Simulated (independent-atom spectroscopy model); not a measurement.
# Angle-resolved photoemission from 2.1 nm Zr on GaAs

Model calculation of the angle-resolved photoelectron peak ratio of a uniform film on a substrate, with effective attenuation lengths from TPP-2M inelastic mean free paths (nominal band gaps) corrected for elastic scattering by the single-scattering albedo, Dirac-Hartree-Slater cross sections, magic-angle geometry in the dipole approximation. Angles are from the surface normal. Film Zr (5.86 g/cm³) on GaAs (5.32 g/cm³), photon energy 1486.7 eV, peaks Zr 3p3/2 (film) and Ga 2p3/2 (substrate).

Attenuation lengths: 2.06 nm for the film peak in the film, 0.835 nm for the substrate peak in the film and 0.826 nm in the substrate.

The ratio is R = R∞·[1 − exp(−d/(L_f cos θ))]/exp(−d/(L_s cos θ)), with L_f and L_s the first two lengths and R∞ = 1.050 the ratio of the bulk signals, which holds the third.

| emission angle (°) | film/substrate ratio |
| --- | --- |
| 0 | 8.29 |
| 10 | 8.70 |
| 20 | 10.1 |
| 30 | 13.2 |
| 40 | 20.6 |
| 45 | 28.1 |
| 50 | 41.7 |
| 55 | 69.8 |
